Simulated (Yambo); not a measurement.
Yambo run on AlAs (wurtzite, space group P6_3mc, No. 186). The wavefunctions are PBE (stringent potentials; Quantum ESPRESSO, PseudoDojo norm-conserving, 104 Ry, without SOC) ones on a 3×3×2 mesh (26 occupied bands); a = 4.004 Å, b = 4.004 Å, c = 6.577 Å, α = 90.00°, β = 90.00°, γ = 120.00°.

Yambo input:

```
rim_cut
HF_and_locXC
RandQpts= 1000000
RandGvec= 1 Ry
EXXRLvcs= 104 Ry
VXCRLvcs= 416 Ry
% QPkrange
 1 | 1 | 26 | 27 |
 2 | 2 | 26 | 27 |
 5 | 5 | 26 | 27 |
 6 | 6 | 26 | 27 |
%
```

k points by index: 1 = Γ, 2 = A, 5 = K, 6 = H.

Resulting energies as the program prints them:

```
#    K-point    Band    Eo [eV]    Ehf [eV]    Vxc [eV]    Vnlxc [eV]
#
    1    26    0.000000    -1.983158    -13.15554    -15.13869
    1    27    1.777188    5.898666    -10.14381    -6.022336
    2    26    -0.540347    -2.767680    -12.71257    -14.93990
    2    27    2.546019    6.878490    -10.34078    -6.008314
    5    26    -2.458625    -5.103923    -11.27599    -13.92129
    5    27    2.195376    5.913444    -8.073778    -4.355709
    6    26    -1.311425    -3.552725    -12.22884    -14.47014
    6    27    2.709618    6.755171    -9.643359    -5.597806
```
Exchange alone, without screening.

Geometry relaxed with PBEsol.

This is not the ordinary phase of the substance; no match was found in the copy of COD used, and its stability was not checked.
